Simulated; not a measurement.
An input:

Input:
```yaml
crystal:
  lattice:
    - [4.1748311249, 0.0, 0.0]
    - [0.0, 4.1748311249, 0.0]
    - [0.0, 0.0, 4.1748311249]
  atoms:
    - { symbol: Ba, position: [0.5, 0.5, 0.5] }
    - { symbol: Hf, position: [0.0, 0.0, 0.0] }
    - { symbol: O, position: [0.0, 0.5, 0.0] }
    - { symbol: O, position: [0.5, 0.0, 0.0] }
    - { symbol: O, position: [0.0, 0.0, 0.5] }
kpoints:
  mp_grid: { grid: [5, 5, 5] }
  band_path:
    path:
      - [[0.0, 0.0, 0.0], [0.0, 0.5, 0.0], [0.5, 0.5, 0.0], [0.0, 0.0, 0.0], [0.5, 0.5, 0.5], [0.0, 0.5, 0.0]]  # Γ-X-M-Γ-R-X
      - [[0.5, 0.5, 0.5], [0.5, 0.5, 0.0]]  # R-M
      - [[0.5, 0.5, 0.5], [0.0, 0.0, 0.0]]
    npoints: 5
hamiltonian:
  xc: hse06
  pseudopotentials: { kind: paw }
scf:
  n_extra_bands: 8
  occupations: { method: fixed }
checkpoint: { write: static.run }
output:
  forces: true
  stress: true
  eigenvalues: true
  dos:
    e_range: [-15.0, 12.0]
    de: 0.05
    projected: { site_lists: { cell: [Ba, Hf, O] } }
```

Question: How many symmetry operations and irreducible k-points will the run report?

Answer: 48 operations, 10 of 125 k-points.

Question: With a cutoff of 420 eV, how many plane waves at Γ?

Answer: 1365.

It took very roughly 10 core-minutes on shared server cores.

Space group Pm-3m (cubic perovskite). The cell was relaxed with HSE06 under the symmetry of its start. The run is not spin-polarised. Scalar-relativistic: spin–orbit coupling is off unless named, which matters more the heavier the elements.

Potentials: the later of the program's two PAW sets.

The program is a plane-wave DFT code.
